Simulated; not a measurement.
The relaxed structure here is a generated cell of Hf3N4: the first start was made by a random draw of sites in a space group, and the end was not matched to a known phase here, so it may be hypothetical.

A relaxed structure of Hf3N4. Space group F-43m (No. 216). Calculation: PBE (plane waves to 420 eV, PAW, scalar-relativistic).

```cif
data_Hf12N16
_chemical_formula_sum 'Hf12 N16'
_space_group_name_H-M_alt 'F-43m'
_space_group_IT_number 216
_space_group_name_Hall 'F -4 2 3'
_cell_length_a 9.17864
_cell_length_b 9.17864
_cell_length_c 9.17864
_cell_angle_alpha 90.000
_cell_angle_beta 90.000
_cell_angle_gamma 90.000
loop_
_atom_site_label
_atom_site_type_symbol
_atom_site_symmetry_multiplicity
_atom_site_Wyckoff_symbol
_atom_site_fract_x
_atom_site_fract_y
_atom_site_fract_z
_atom_site_occupancy
Hf1 Hf 4 c 0.25000 0.25000 0.25000 1
Hf2 Hf 4 d 0.75000 0.75000 0.75000 1
Hf3 Hf 4 a 0.00000 0.00000 0.00000 1
N1 N 16 e 0.12473 0.12473 0.12473 1
```
(The calculation used a cell of 7 atoms; values per cell refer to that cell.)

* **Volume per atom**: 27.62 Å³
* **Band gap**: zero (metallic)
* **Density of states at the Fermi level**: about 0.82 states/eV/atom (0.05 eV Fermi–Dirac broadening, 9×9×9 k-mesh)
* **Magnetic moment**: net 0.03 μB/atom; about 1.4 μB on Hf2, which has no N neighbour within 3.8 Å, opposed by about 0.39 μB on each N
* **Shortest distances**: Hf–N 1.98 Å; N–N 3.24 Å
* **k-mesh**: 9×9×9

Spin state reached: ferrimagnetic-like, with opposite moments on Hf2 and N that nearly cancel (net 0.03 μB/atom); other spin orders were not run from this start.

The run could not lose the symmetry of its start, so the end can be a saddle point.
